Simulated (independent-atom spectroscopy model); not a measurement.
Simulated ion backscattering from a thin film (Rutherford cross sections with L'Ecuyer screening, mean atomic weights, no energy loss or resonances); ideal resolution, and atoms about as light as the ion give no peak. Conditions: 2 MeV ⁴He ions, scattering angle 170°.

Task: Which composition gives this spectrum?

```
energy (keV)  relative intensity
         725                 2.8
        1639                60.0
        1784                79.4
        1808               100.0
```

In this model the signal per atom, relative to the largest, is 0.0139 for the peak at 725, 0.300 for the peak at 1639, 0.794 for the peak at 1784, 1.00 for the peak at 1808.

A. La₂Gd₂Br₃O₂
B. LaGd₃Br₄O₄
C. LaGdBr₂O₂
D. La₃GdBr₄O₄

Result: C. Assignments: 725 O, 1639 Br, 1784 La, 1808 Gd. Intensity over signal per atom gives O 2.8/0.0139 ≈ 200, Br 60.0/0.300 ≈ 200, La 79.4/0.794 ≈ 100, Gd 100.0/1.00 ≈ 100, in the ratio 2 : 2 : 1 : 1.
